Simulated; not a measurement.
These are results of DFT PBE, scalar-relativistic, plane waves, PAW, not measurements. The screen uses 420 eV, coarse Γ-centred meshes (up to 0.6 Å⁻¹ on the start cell), Gaussian smearing of 0.2 eV, tolerances of 0.08 eV/Å and 0.8 GPa and 16 steps at most, with the symmetry of each start kept. No spin polarisation. Energies are free energies per atom, good to about 0.1 eV/atom between metallic cells, end volumes are rough, and groups of ends are read at 0.1 Å.

Two unrelaxed guesses for Si7Ge:

A.

```yaml
crystal:
  lattice:
    - [-2.75763, 2.75763, 4.37596]
    - [2.75763, -2.75763, 4.37596]
    - [2.75763, 2.75763, -4.37596]
  atoms:
    - { symbol: Si, position: [0.74914, 0.74914, 0.49828] }
    - { symbol: Si, position: [0.25086, 0.25086, 0.50172] }
    - { symbol: Si, position: [0.74914, 0.25086, 0.00000] }
    - { symbol: Si, position: [0.25086, 0.74914, 0.00000] }
    - { symbol: Si, position: [0.00000, 0.00000, 0.00000] }
    - { symbol: Si, position: [0.76587, 0.76587, 0.00000] }
    - { symbol: Si, position: [0.23413, 0.23413, 0.00000] }
    - { symbol: Ge, position: [0.50000, 0.50000, 0.00000] }
```

B.

```yaml
crystal:
  lattice:
    - [0.00000, 4.07350, 4.07350]
    - [4.07350, 0.00000, 4.07350]
    - [4.07350, 4.07350, 0.00000]
  atoms:
    - { symbol: Si, position: [0.21519, 0.78481, 0.78481] }
    - { symbol: Si, position: [0.78481, 0.21519, 0.21519] }
    - { symbol: Si, position: [0.78481, 0.21519, 0.78481] }
    - { symbol: Si, position: [0.21519, 0.78481, 0.21519] }
    - { symbol: Si, position: [0.78481, 0.78481, 0.21519] }
    - { symbol: Si, position: [0.21519, 0.21519, 0.78481] }
    - { symbol: Si, position: [0.50000, 0.50000, 0.50000] }
    - { symbol: Ge, position: [0.00000, 0.00000, 0.00000] }
```

Question: Which is lower as given, and which after relaxing?

Answer: As given, A is lower by 1.90 eV/atom. Relaxed, both fall into the same structure. A goes from I4/mmm at 16.6 Å³/atom to Fm-3m at 27.4 Å³/atom and gains 1.54 eV/atom. B goes from Fm-3m at 16.9 Å³/atom to Fm-3m at 27.0 Å³/atom and gains 3.43 eV/atom. The closest pair in A goes from Si–Ge at 1.94 Å to Si–Si at 2.30 Å. The closest pair in B goes from Si–Ge at 1.75 Å to Si–Si at 2.30 Å. At the end, in A: around Si on a site of symmetry 4mm lie 1 Si at 2.30 Å and 1 Ge at 2.48 Å; Si on a site of symmetry m-3m has 6 Si at 2.30 Å; Ge has 6 Si at 2.48 Å. The lowest end among all the guesses of this search lies 1.30 eV/atom under the better of the two.

Time and hardware: of two of the runs behind this (PBE cell relaxation; inputs of 8 atoms), the shorter took 70 s of wall time and the longer 2.7 min, on one thread of Intel Xeon at 2.5 GHz (Skylake/Cascade Lake). Launch command: `dft run input.yaml --threads 1 --pin off --max-ram 2560MiB --backend cpu --events-out ev --progress --plain --runs-dir out`. The hosts were shared, so the times are rough. The program was a development build.
